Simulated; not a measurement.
ZnS (zinc blende, space group No. 216) at seven volumes, LDA in a plane-wave PAW code, scaled uniformly. One row is withheld.

| V (Å³/atom) | P (GPa) | gap on the k-mesh (eV) |
|---|---|---|
| 16.904 | 10.04 | 2.55 |
| 17.461 | 6.13 | 2.40 |
| 18.019 | 2.81 | 2.26 |
| 18.576 | -0.01 | 2.12 |
| 19.133 | -2.40 | 1.99 |
| 19.691 | -4.43 | 1.86 |
| 20.248 | ? | ? |

Q: Fit the shown pressures and predict the withheld one.

A: P = (3/2)B₀(x^(7/2) − x^(5/2))[1 + (3/4)(B′ − 4)(x − 1)] with x = (V₀/V)^(2/3). Least squares on the six rows gives V₀ = 18.575 Å³/atom, B₀ = 86.4 GPa, B′ = 4.43. At V = 20.248, x = 0.9441 and P = -6.16 GPa. The run itself gave -6.16 GPa.

Q: Do the same for the gap.

A: A parabola in y = ln(V/V₀) fitted to the six rows has a slope of about -4.5 eV at V₀ and a slight upward curvature; at y = 0.0862 it gives 1.74 eV. The run gave 1.74 eV.

Space group F-43m (zinc blende). The cell was relaxed with LDA under the symmetry of its start; phonons on a q-mesh show no instability.

Potentials: the earlier of the program's two PAW sets. The files were generated under PBE; for other functionals the program regenerates the frozen cores, and for LDA and PBEsol the local potential too.
